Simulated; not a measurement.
The cell whose phonons are given is a generated cell of Hf: the first start was made by placing the elements on the sites of a structure type, and the end was not matched to a known phase here, so it may be hypothetical. Known forms of Hf include space group No. 194.

Phonons of a relaxed structure of Hf by density-functional perturbation theory (low response-accuracy setting, no LO–TO term) at Γ and zone-boundary points with q components 0 or ½ of the primitive reciprocal vectors. Computed with PBEsol (plane waves to 420 eV, PAW, scalar-relativistic). Γ-centred k-mesh 18×18×18, Fermi–Dirac smearing 0.05 eV. The values are rounded to 5 cm⁻¹; in metals and narrow-gap cells they move by 10 % and more with mesh and smearing.

```
Hf
1.0
    0.00000     2.20922     2.20922
    2.20922     0.00000     2.20922
    2.20922     2.20922     0.00000
Hf
1
Direct
  0.00000   0.00000   0.00000
```

Space group Fm-3m (No. 225), fcc (Cu type).

| q | wavenumbers (cm⁻¹; i marks imaginary) |
|---|---|
| Γ | 0 (×3) |
| L (½, 0, 0) | 60 (×2), 90 |
| X (½, ½, 0) | 95 (×2), 130 |

Question: What do these wavenumbers say about the structure?

Answer: No instability shows at these points (nothing beyond 15i cm⁻¹, the threshold used here). Other wavevectors were not sampled, so this does not prove stability.

No spin polarisation in the result.
